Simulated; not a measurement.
Given:

BaGaSiH:
```xyz
4
Lattice="4.2103 0.0000 0.0000 -2.1052 3.6462 0.0000 0.0000 0.0000 5.0327" Properties=species:S:1:pos:R:3 pbc="T T T"
Ba     0.0000     0.0000     5.0267
Ga     2.1052     1.2154     2.7046
Si     0.0000     2.4308     2.2999
H      2.1052     1.2154     4.4313
```

This is the LDA-relaxed structure.

**Question.** All from plane-wave PAW LDA, unless another level is named. Estimate the smallest direct gap on the standard path.

**Answer.** 0.94 eV.

**Question.** Next, the band gap?

**Answer.** 0.41 eV (indirect).

**Question.** Next, the weight of the valence-edge state by species (Voronoi cells)?

**Answer.** Si 52 %, H 25 %, Ba 13 %, Ga 9 %.

Space group P3m1. The workflow started from a Materials Project entry (that database holds measured and hypothetical structures alike); the Crystallography Open Database files this formula in space group No. 156, but the cells were not matched. Its standing as an ambient phase is unchecked. The cell was relaxed with LDA under the symmetry of its start; phonons on a q-mesh show no instability. Spin–orbit coupling is left out wherever it is not named.

Potentials: the later of the program's two PAW sets.
